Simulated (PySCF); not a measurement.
**CH5Al (SMILES [CH3][AlH2]): properties at several levels of theory**

**Molecular properties.** Dipole moment: 0.67 D (HF/def2-TZVPD, PySCF) [1]. Dipole moment: 0.73 D (ωB97X/def2-TZVPD, PySCF) [1]. Highest occupied level: -11.15 eV (HF/def2-TZVPD, PySCF) [1]. Highest occupied level: -10.51 eV (ωB97X/def2-TZVPD, PySCF) [1]. Mean static polarisability: 40.6 bohr³ (HF/def2-TZVPD, PySCF) [1]. Mean static polarisability: 43.4 bohr³ (ωB97X/def2-TZVPD, PySCF) [1]. Orbital gap: 12.41 eV (HF/def2-TZVPD, PySCF) [1]. Orbital gap: 11.11 eV (ωB97X/def2-TZVPD, PySCF) [1].

[1] gas phase, geometry PBE0-D3(BJ)/def2-TZVP.

Levels differ between rows, so values are not all on one footing.
